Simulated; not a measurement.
Input:

Input:
```yaml
crystal:
  lattice:
    - [-2.7953614514, 5.2396685083, 2.7678223282]
    - [2.7953614514, -5.2396685083, 2.7678223282]
    - [2.7953614514, 5.2396685083, -2.7678223282]
  atoms:
    - { symbol: Be, position: [0.25, 0.25, 0.0] }
    - { symbol: Be, position: [0.75, 0.75, 0.0] }
    - { symbol: Br, position: [0.1145996497, 0.2143970918, 0.3289967415] }
    - { symbol: Br, position: [0.8854003503, 0.7856029082, 0.6710032585] }
    - { symbol: Br, position: [0.3854003503, 0.7143970918, 0.0997974421] }
    - { symbol: Br, position: [0.6145996497, 0.2856029082, 0.9002025579] }
kpoints:
  mp_grid: { grid: [7, 7, 7] }
hamiltonian:
  xc: r2scan
  dispersion: d4
  pseudopotentials: { kind: paw }
scf:
  occupations: { method: gaussian, width: 0.01 }
relax:
  f_tol: 0.01
  max_steps: 60
  cell: { stress_tol: 0.008 }
output: { eigenvalues: true }
```

Output (shortened):

```
Pseudopotential: Be, paw, valence charge 2
Pseudopotential: Br, paw, valence charge 7
Functional definition: r2SCAN
Crystal: 6 atoms, lattice volume = 162.159 Å³
Basis set: ecut = 500 eV, 4115 PW (Γ), exchange–correlation on 192×192×192 points (64 copies of the dense FFT grid, shifted against one another)
Bands: 22, of which v1, the nominal top of the filled ones, is band 16 counted from 1 (15 counted from 0)
Symmetry: 8 space group operations
Space group: Ibam (ITA 72), of the structure as read, at distance tolerance 5.5e-5 Å
k-points: 64 of 343
SCF 1 converged in 6 iterations: F = -11365.482329 eV  dr2 = 1.18e-8
relax step   1: F+E_penalty+E_count = -11365.48232941 eV  Δ(F+E_penalty+E_count) = +0.000e0 eV  max|allowed force component| = 1.708e-3 eV/Å  Δτ_max = 0.0000 Å  P = -0.015 GPa  Ω = 162.159 Å³  (6 SCF iters, dr2 threshold 1.00e-7 eV, accepted)
Crystal: 6 atoms, lattice volume = 162.101 Å³
SCF 2 converged in 4 iterations: F = -11365.482348 eV  dr2 = 1.54e-9
relax step   2: F+E_penalty+E_count = -11365.48234812 eV  Δ(F+E_penalty+E_count) = -1.870e-5 eV  max|allowed force component| = 1.116e-3 eV/Å  Δτ_max = 0.0006 Å  P = -0.004 GPa  Ω = 162.101 Å³  energy of the carried Pulay correction = +6.569e-6 eV  (4 SCF …
Crystal: 6 atoms, lattice volume = 162.101 Å³
SCF 3 converged in 5 iterations: F = -11365.482353 eV  dr2 = 5.71e-11
relax step   3: F+E_penalty+E_count = -11365.48235286 eV  Δ(F+E_penalty+E_count) = -4.742e-6 eV  max|allowed force component| = 7.670e-4 eV/Å  Δτ_max = 0.0003 Å  P = +0.005 GPa  Ω = 162.101 Å³  energy of the carried Pulay correction = +6.662e-6 eV  (5 SCF …
Crystal: 6 atoms, lattice volume = 162.106 Å³
SCF 4 converged in 5 iterations: F = -11365.482355 eV  dr2 = 4.26e-11
relax step   4: F+E_penalty+E_count = -11365.48235524 eV  Δ(F+E_penalty+E_count) = -2.376e-6 eV  max|allowed force component| = 5.694e-4 eV/Å  Δτ_max = 0.0005 Å  P = +0.004 GPa  Ω = 162.106 Å³  energy of the carried Pulay correction = +6.226e-6 eV  (5 SCF …
Crystal: 6 atoms, lattice volume = 162.099 Å³
SCF 5 converged in 6 iterations: F = -11365.482341 eV  dr2 = 2.97e-12
relax step   5: F+E_penalty+E_count = -11365.48234082 eV  Δ(F+E_penalty+E_count) = +1.441e-5 eV  max|allowed force component| = 7.389e-3 eV/Å  Δτ_max = 0.0010 Å  P = -0.021 GPa  Ω = 162.099 Å³  energy of the carried Pulay correction = +7.133e-6 eV  (6 SCF …
Crystal: 6 atoms, lattice volume = 162.106 Å³
SCF 6 converged in 7 iterations: F = -11365.482357 eV  dr2 = 2.48e-13
relax step   6: F+E_penalty+E_count = -11365.48235680 eV  Δ(F+E_penalty+E_count) = -1.563e-6 eV  max|allowed force component| = 2.576e-5 eV/Å  Δτ_max = 0.0002 Å  P = +0.000 GPa  Ω = 162.106 Å³  energy of the carried Pulay correction = +6.278e-6 eV  (7 SCF iters, accepted)
Crystal: 6 atoms, lattice volume = 162.106 Å³
SCF 7 converged in 9 iterations: F = -11365.482348 eV  dr2 = 6.00e-13
relax step   7: F+E_penalty+E_count = -11365.48234780 eV  Δ(F+E_penalty+E_count) = +8.996e-6 eV  max|allowed force component| = 2.562e-5 eV/Å  Δτ_max = 0.0000 Å  P = +0.000 GPa  Ω = 162.106 Å³  stress off target by 9.88e-4 GPa  SCF on the basis re-selected at …
SCF converged after 9 iterations
Free energy (F): -11365.482348 eV
Harris-Foulkes:  -11365.482348 eV  (|F-HF|=0.00e0)
Internal energy: -11365.482348 eV  (E = F + TS)
E sigma→0 (E₀):  -11365.482348 eV
Fermi energy:    3.750956 eV
--- Per-component energies (eV) ---
  E_band       = -134.149584
  E_kinetic    = 574.006006
  E_local      = -1040.559811  (includes V_loc(G=0)·N_el)
  E_nonlocal   = 288.937169
  E_hartree    = 282.507005
  E_xc         = -1039.937749
  E_vxc        = -501.603134  (∫ρ·V_xc dr)
  E_paw        = -9202.525121  (= ΣΔE_a)
  E_vpaw       = -45.132271  (= ΣTr[D̂ρ^β])
  E_aug_tail   = -0.000001  (compensation charges beyond the density's cutoff)
  E_vtau       = 25.188444  (kinetic-family band-sum trace: ∫τ·v_τ [+ j·A + Jᵃ·Aᵃ] dr)
  E_ewald      = -1226.821833
  E_disp       = -0.431184  (pairwise vdW)
  E_core_change = -0.656829  (= ΣΔE_core)
  E_smearing   =  0.000000  (= −TS)
  E_closure    = 0.000000  (closes the sum)
  Σ components = -11365.482348   (vs F -11365.482348, Δ=0.00e0)
--- Forces (eV/Å), atoms counted from 1 ---
  atom   1  Be     0.00000000     0.00000000     0.00000000
  atom   2  Be     0.00000000     0.00000000     0.00000000
  atom   3  Br     0.00002562    -0.00001873     0.00000000
  atom   4  Br    -0.00002562     0.00001873     0.00000000
  atom   5  Br     0.00002562     0.00001873     0.00000000
  atom   6  Br    -0.00002562    -0.00001873     0.00000000
  max |Σ_I F_I| component: 2.17e-19 eV/Å
--- Stress (GPa, compression-positive) ---
       -0.000988       0.000000       0.000000
        0.000000       0.000693       0.000000
        0.000000       0.000000       0.000363
  P = ⅓ Tr σ = 0.0000 GPa (0.000 kbar)
--- Band table (eV; the first three rows and the last of 64) ---
  k-point 0: bands = ["-13.9935", "-13.1514", "-12.9867", "-12.9542", "-3.3571", "-2.9465", "-2.6575", "-1.7613", "-1.4068", "-1.2796", "-1.0972", "-0.9638", "0.2201", "0.3225", "0.5242", "0.5427", "6.7569", "6.7719", "8.1681", "8.5884", "9.1662", "9.3881"]
  k-point 1: bands = ["-13.9659", "-13.1538", "-13.0068", "-12.9675", "-3.3195", "-2.9457", "-2.6979", "-1.7038", "-1.4414", "-1.2476", "-1.2362", "-0.7046", "0.1680", "0.2649", "0.3489", "0.5609", "6.9687", "7.1032", "8.3081", "8.4520", "9.0177", "9.3864"]
  k-point 2: bands = ["-13.8972", "-13.1575", "-13.0654", "-12.9929", "-3.2277", "-2.9388", "-2.7628", "-1.6334", "-1.4487", "-1.3356", "-1.1007", "-0.4172", "-0.2475", "0.0354", "0.3175", "0.6419", "7.5314", "7.8113", "8.2112", "8.5278", "8.8628", "9.4396"]
  k-point 63: bands = ["-13.8195", "-13.1789", "-13.1324", "-13.0152", "-3.1910", "-3.0931", "-2.4992", "-1.2978", "-1.2585", "-0.9688", "-0.8850", "-0.8434", "-0.5880", "-0.0969", "0.2069", "0.5448", "7.0427", "7.5188", "7.6132", "7.9819", "8.9272", "9.4008"]…
--- Relaxed structure (6 steps of the walk, 5 accepted, 1 SCFs on fresh bases) ---
  F+E_penalty+E_count = -11365.48234780 eV   max|allowed force component| = 2.562e-5 eV/Å   (the final SCF, on the basis selected at the relaxed cell)
  cell:  # Å, volume = 162.1059 Å³
    - [-2.7920717655468255, 5.247480348015108, 2.766059481325023]
    - [2.7920717655468255, -5.247480348015108, 2.766059481325023]
    - [2.7920717655468255, 5.247480348015108, -2.766059481325023]
  atoms:
    - { symbol: Be, position: [0.25, 0.25, 0.0] }
    - { symbol: Be, position: [0.75, 0.75, 0.0] }
    - { symbol: Br, position: [0.11450264138547864, 0.214592470151559, 0.3290951115370377] }
    - { symbol: Br, position: [0.8854973586145213, 0.7854075298484411, 0.6709048884629623] }
    - { symbol: Br, position: [0.3854973586145215, 0.7145924701515591, 0.10008982876608039] }
    - { symbol: Br, position: [0.6145026413854786, 0.285407529848441, 0.8999101712339196] }
```

Cost: very roughly 4 core-minutes on shared cores.

The workflow started from a Materials Project entry (that database holds measured and hypothetical structures alike); the Crystallography Open Database files this formula in space group No. 72, but the cells were not matched. Its standing as an ambient phase is unchecked. Symmetry was held in the r²SCAN+D4 relaxation; its stability against distortions is not shown here. Spin–orbit coupling is left out wherever it is not named.

Potentials: the later of the program's two PAW sets.

The program is a plane-wave DFT code.
